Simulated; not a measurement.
Input and command of a plane-wave DFT calculation:

```yaml
crystal:
  lattice:
    - [3.0651312941, 1.7696543778, 2.5382006401]
    - [-3.0651312941, 1.7696543778, 2.5382006401]
    - [0.0, -3.5393087554, 2.5382006401]
  atoms:
    - { symbol: Sr, position: [0.2521, 0.2521, 0.2521] }
    - { symbol: Sr, position: [0.7479, 0.7479, 0.7479] }
    - { symbol: O, position: [0.5, 0.2449, 0.7551], spin: 0.71 }
    - { symbol: O, position: [0.7551, 0.5, 0.2449], spin: 0.71 }
    - { symbol: O, position: [0.2449, 0.7551, 0.5], spin: 0.71 }
basis:
  ecutwfc: 420
kpoints:
  mp_grid: { grid: [6, 6, 6] }
hamiltonian:
  xc: pbe
scf:
  occupations: { method: gaussian, width: 0.1 }
  lower_state_search: "off"
output:
  forces: true
  stress: true
  eigenvalues: true
  populations: true
magnetization:
  spin_polarized: true
relax:
  adjacent_minimum: "off"
  f_tol: 0.04
  max_steps: 70
  cell: { stress_tol: 0.4 }
```

```bash
dft run input.yaml --threads 1 --pin off --max-ram 2560MiB --backend cpu --events-out ev --progress --plain --runs-dir out
```

Processor: Intel(R) Xeon(R) 6975P-C (Granite Rapids), 1 thread, on a host shared with other jobs.

Problem. How long does it run, and how much memory does it take?

Solution. About 50 s on 1 thread of Intel(R) Xeon(R) 6975P-C (Granite Rapids), with other jobs on the host, peak memory 0.45 GiB. It solves 26 bands at 32 k points (the mesh reduced by the symmetry that the task leaves, which can be less than the crystal's) with about 1869 plane waves (on the last cell), in 54 SCF iterations over 7 ionic steps.
